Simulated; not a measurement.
PbS (rock salt)

```xyz
4
Lattice="0.0000 5.9027 5.9027 2.9514 2.9514 5.9027 2.9514 2.9514 0.0000" Properties=species:S:1:pos:R:3 pbc="T T T"
Pb     2.9514     2.9514     2.9514
Pb     2.9514     5.9027     5.9027
S      0.0000     0.0000     0.0000
S      2.9514     5.9027     2.9514
```

A phonon eigenvector at X = (0.5, 0.5, 0.0) is frozen into this cell: atom i moves by Q times the vector below, so Q is the largest atomic displacement, in Å. The cell is held. It is one choice among 2 degenerate patterns. (q is in reciprocal vectors of the primitive cell; the cell shown is doubled to hold the pattern.)

```tsv
atom	x	y	z
Pb1	0.000	1.000	0.000
Pb2	0.000	-1.000	0.000
S3	0.000	-0.426	0.000
S4	0.000	0.426	0.000
```

Level of theory: PBEsol (plane waves to 420 eV, PAW, scalar-relativistic). k mesh 10×10×10 (Γ-centred), Fermi-Dirac smearing 0.05 eV. Energies are smeared free energies. PbS was relaxed with its symmetry unable to fall. Spin-orbit coupling is left out, though Pb is heavy. The relaxation of PbS began in P3_121 and ended in this group. ΔE is measured from the undisplaced structure.

```tsv
Q (Å)	ΔE (meV/cell)
-0.1000	13.5
-0.0833	9.3
-0.0667	6.0
-0.0500	withheld
-0.0333	1.5
-0.0167	0.4
0.0000	0.0
0.0167	0.4
0.0333	1.5
0.0500	withheld
0.0667	6.0
0.0833	9.3
0.1000	13.5
```

Task: Fit an even polynomial form (powers 2, 4) to the given rows and predict ΔE at Q = 0.0500.

Result: Least squares on the 11 given rows: ΔE = (1339)·Q² + (972.2)·Q⁴, in meV/cell with Q in Å; root-mean-square residual 0.02 meV/cell. At 0.0500 the fit gives 3.4 meV/cell; the calculation gives 3.3 meV/cell, a difference within the rounding of the energies to 0.1 meV. The quadratic term alone would give 3.3 meV/cell. Even at the ends of the scan the quartic term is no larger than about that rounding, so its coefficient is only rough.

(A displaced cell: forces are minus the slopes of the energy, force constants its curvatures, and phonons follow from these.)
